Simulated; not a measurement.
# Property card for two-dimensional C$_{2}$N

C2N:
```
C2N
1.0
    8.32089     0.00000     0.00000
   -4.16044     7.20610     0.00000
    0.00000     0.00000    26.00000
C N
12 6
Direct
  0.50657   0.66502   0.50000
  0.50657   0.84156   0.50000
  0.33498   0.84156   0.50000
  0.15844   0.66502   0.50000
  0.15844   0.49343   0.50000
  0.33498   0.49343   0.50000
  0.84156   0.33498   0.50000
  0.84156   0.50657   0.50000
  0.66502   0.50657   0.50000
  0.49343   0.33498   0.50000
  0.49343   0.15844   0.50000
  0.66502   0.15844   0.50000
  0.33099   0.00000   0.50000
  0.33099   0.33099   0.50000
  0.00000   0.33099   0.50000
  0.66901   0.00000   0.50000
  0.66901   0.66901   0.50000
  0.00000   0.66901   0.50000
```
The layer is periodic in x and y and isolated along z.

Method: PBE in a plane-wave PAW code. Lattice and atoms are relaxed at this level; other levels are named.

Structure:

```yaml
In-plane lattice: a = 8.321 Å
distance_between_the_outermost_nuclei: 0.00 Å
```

Electronic structure:

```yaml
band_gap: 1.71 eV (direct)
valence_band_maximum: at Γ
conduction_band_minimum: at Γ
Ionisation potential (Kohn–Sham): 6.10 eV
Electron affinity (Kohn–Sham): 4.39 eV
Electron effective mass, in the valley at Γ: 0.37 mₑ
```

Space group P6/mmm (holey C2N-type). The layer was typed in or built on a layer type; whether it exists free-standing was not checked. It is flat by the symmetry kept. Symmetry was held in the PBE relaxation; its stability against distortions is not shown here.

Potentials: the later of the program's two PAW sets.
